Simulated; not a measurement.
Bi-209 NMR of the central transition in Bi2Se3

Cell: a COD entry whose atoms were relaxed with PBE, the cell held.

```cif
data_structure
_symmetry_space_group_name_H-M 'P 1'
_symmetry_Int_Tables_number 1
_cell_length_a 9.8405
_cell_length_b 9.8405
_cell_length_c 9.8405
_cell_angle_alpha 24.304
_cell_angle_beta 24.304
_cell_angle_gamma 24.304
_cell_volume 141.89
loop_
_atom_site_label
_atom_site_type_symbol
_atom_site_fract_x
_atom_site_fract_y
_atom_site_fract_z
_atom_site_occupancy
Bi1 Bi 0.40061 0.40061 0.40061 1
Bi2 Bi 0.59939 0.59939 0.59939 1
Se3 Se 0.00000 0.00000 0.00000 1
Se4 Se 0.21115 0.21115 0.21115 1
Se5 Se 0.78885 0.78885 0.78885 1
```

Atom numbers follow the list; atoms alike are taken as one site, whose name carries the number of the first.

Level of theory: DFT, r2SCAN, plane waves and PAW, scalar-relativistic, 500 eV cutoff, Γ-centred 9×9×9 k-points, Fermi–Dirac smearing 0.02 eV.

Bi-209 has I = 9/2 and Q = -516.0 mb (Pyykkö 2018); at 23.5 T its Larmor frequency is ν₀ = 163.6 MHz (from the bare nuclear moment; shielding lowers the observed one by a per cent or two). Only the quadrupole interaction is simulated: positions count from each site's isotropic chemical shift, and J coupling is left out, as are shift anisotropy and dipolar coupling, which fast spinning averages.

Q: Simulate the second-order pattern (fast magic-angle spinning, Gaussian broadening 0.2 kHz) of site Bi (6 Se at 2.86–3.07 Å).

A: The calculation gives C_Q = -16.4 MHz and η = 0.00, so ν_Q = 0.684 MHz and the centre of gravity lies at -14.0 ppm (-2.28 kHz).

```
offset (kHz)  height
      -5.957       0
      -5.817       0
      -5.677       3
      -5.537       5
      -5.397       5
      -5.257       5
      -5.117       5
      -4.977       5
      -4.837       5
      -4.697       5
      -4.557       5
      -4.418       6
      -4.278       6
      -4.138       6
      -3.998       6
      -3.858       6
      -3.718      17
      -3.578      65
      -3.438      74
      -3.298      53
      -3.158      44
      -3.018      39
      -2.879      37
      -2.739      35
      -2.599      35
      -2.459      34
      -2.319      34
      -2.179      34
      -2.039      35
      -1.899      36
      -1.759      37
      -1.619      39
      -1.479      42
      -1.339      46
      -1.200      54
      -1.060      69
      -0.920     100
      -0.780      68
      -0.640       8
      -0.500       0
```

An axis of threefold or higher order runs through Bi, so V_zz lies along it and η is zero.

Spin–orbit coupling is left out, which by the program's warning shifts gradients at and beside heavy atoms such as Bi by some per cent, and by up to a factor of two. Newer work puts Q(²⁰⁹Bi) near −420 mb, which would lower these couplings by about a fifth. With a gap of 0.5 eV on this mesh, the gradients can still move by some per cent as the k-mesh gets denser.

The run took 43 s of wall time (2.8 min of CPU time) and 1.1 GiB at its peak, on 4 threads of Arm Neoverse N1 (aarch64; 8 cores open to the job, memory cap 8.0 GiB, no GPU), a shared host with a load of 0.3 a core.
